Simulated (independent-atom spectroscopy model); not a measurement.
Simulated ion backscattering from a thin film (Rutherford cross sections with L'Ecuyer screening, mean atomic weights, no energy loss or resonances); ideal resolution, and atoms about as light as the ion give no peak. Conditions: 3 MeV ⁷Li ions, scattering angle 170°.

Question: Which composition gives this spectrum?

```tsv
energy (keV)	relative intensity
2209	12.3
2386	100.0
2455	74.9
```

In this model the signal per atom, relative to the largest, is 0.491 for the peak at 2209, 0.801 for the peak at 2386, 1.00 for the peak at 2455.

A. La₂ZrSb₁₀
B. La₃ZrSb₅
C. La₂ZrSb₃
D. La₂ZrSb₄

Answer: B. Assignments: 2209 Zr, 2386 Sb, 2455 La. Intensity over signal per atom gives Zr 12.3/0.491 ≈ 25, Sb 100.0/0.801 ≈ 120, La 74.9/1.00 ≈ 75, in the ratio 1 : 5 : 3.
